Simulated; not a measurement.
MgO (rock salt, Fm-3m) under volume change, DFT-r²SCAN with PAW potentials, scaled uniformly.

```csv
V (Å³/atom),E − E(relaxed) (meV/atom),P (GPa),gap on the k-mesh (eV)
8.472,46.1,19.05,6.70
8.751,19.4,11.71,6.33
9.031,4.6,5.42,5.99
9.310,0.0,0.02,5.68
9.589,4.1,-4.61,5.38
9.869,15.7,-8.59,5.11
10.148,33.7,-12.02,4.85
```

**Question.** What does a third-order Birch–Murnaghan fit give for V₀, B₀ and B′?

**Answer.** V₀ = 9.31 Å³/atom, B₀ = 166 GPa, B′ = 4.1.

**Question.** How does the gap respond to pressure near equilibrium?

**Answer.** dE_g/d ln V ≈ -10.2 eV, so dE_g/dP = −(dE_g/d ln V)/B₀ ≈ 61 meV/GPa (for the gap sampled on this mesh).

The cell was relaxed with r²SCAN under the symmetry of its start. The volume moved by -16 % from the start of the relaxation.

Potentials: the earlier of the program's two PAW sets. The files were generated under PBE; for other functionals the program regenerates the frozen cores, and for LDA and PBEsol the local potential too.
